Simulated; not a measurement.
The relaxed structure here is a generated cell of Cd: the first start was made by a random draw of sites in a space group, and the end was not matched to a known phase here, so it may be hypothetical. Known forms of Cd include space group No. 194.

The end point of a relaxation of Cd. Calculation: PBE (plane waves to 420 eV, PAW, scalar-relativistic).

```cif
data_Cd
_chemical_formula_sum 'Cd1'
_space_group_name_H-M_alt 'P 1'
_space_group_IT_number 1
_cell_length_a 2.99753
_cell_length_b 2.99753
_cell_length_c 2.99753
_cell_angle_alpha 90.000
_cell_angle_beta 90.000
_cell_angle_gamma 90.000
loop_
_space_group_symop_operation_xyz
  'x, y, z'
loop_
_atom_site_label
_atom_site_type_symbol
_atom_site_fract_x
_atom_site_fract_y
_atom_site_fract_z
_atom_site_occupancy
Cd1 Cd 0.00000 0.00000 0.00000 1
```

### Question
Find the space group and the Wyckoff positions (tolerance 0.01 Å).

### Answer
Space group Pm-3m (No. 221); a = 2.998 Å, b = 2.998 Å, c = 2.998 Å, α = 90.00°, β = 90.00°, γ = 90.00°

```
atom  site  symmetry       x       y       z
----  ----  --------  ------  ------  ------
Cd      1a      m-3m  0.0000  0.0000  0.0000
```

This is the simple cubic type.

### Question
Give the shortest distances between elements (the closest pairs, up to four, under 3.6 Å).

### Answer
Cd–Cd 3.00 Å.

- Volume per atom: 26.93 Å³
- Density: 6.93 g/cm³
- Band gap: zero (metallic)
- Density of states at the Fermi level: about 0.35 states/eV/atom (0.05 eV Fermi–Dirac broadening, 15×15×15 k-mesh)

No spin polarisation in the result.

The run could not lose the symmetry of its start, so the end can be a saddle point.
